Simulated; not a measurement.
# Formation energy of PaTe in the WC-type structure

Computed with an electronic-structure code (plane waves, PAW, 420 eV cutoff): PBE, scalar-relativistic, collinear spin, 10×10×8 k-mesh, Gaussian smearing of 0.05 eV; PAW files: the program's generated set soft_2.

This is a trial structure: such lanthanide and actinide compounds mostly take the rock-salt structure.

The structure is hexagonal, space group P-6m2 (No. 187). The conventional cell has a = 3.797 Å, b = 3.797 Å, c = 4.505 Å, α = 90.00°, β = 90.00°, γ = 120.00°. Around Pa (site symmetry -6m2) lie 6 Te at 3.14 Å. Around Te (site symmetry -6m2) lie 6 Pa at 3.14 Å. (Neighbours are counted to 15 % beyond the shortest distance.)

The elements were computed in their standard states with the same datasets, cutoff and functional (metals past bismuth relaxed, though not below 94.5 % of their measured volumes, the rest of the way estimated from pressure and bulk modulus). The compound's run is ferromagnetic, with site spin moments Pa 0.79 μB. Total energies depend on the potentials used, so only differences within one code and one set of settings carry meaning.

Energy of the relaxed cell (2 atoms, smearing extrapolated to zero): -20628.931 eV. Elements, in eV/atom: Pa -13647.811, Te -6979.958.

**Question.** What is the formation energy?

**Answer.** [-20628.931 − (1 × -13647.811 + 1 × -6979.958)] / 2 = -0.58 eV/atom, or -56 kJ per mole of atoms.

The value is for 0 K, without zero-point energy. A negative value shows stability against the elements alone, not against other compounds or structures.

The moments change along the equation of state, so B0 holds a magnetic softening and is less sure. Spin–orbit coupling, which matters for such heavy elements, is left out. The run wasn't fully tested for a lower electronic state. Site moments are of spin, integrated over atomic spheres.

Timing: 8 of the runs behind this (inputs of 2 atoms) needed 28 to 42 s of wall time each (median 32 s), on 2 threads of Arm Neoverse V2. Launch command: `dft run input.yaml --threads 2 --pin off --max-ram 3072MiB --backend cpu --events-out ev --progress --plain --runs-dir out`. The hosts were shared with other jobs. The program was a development build.
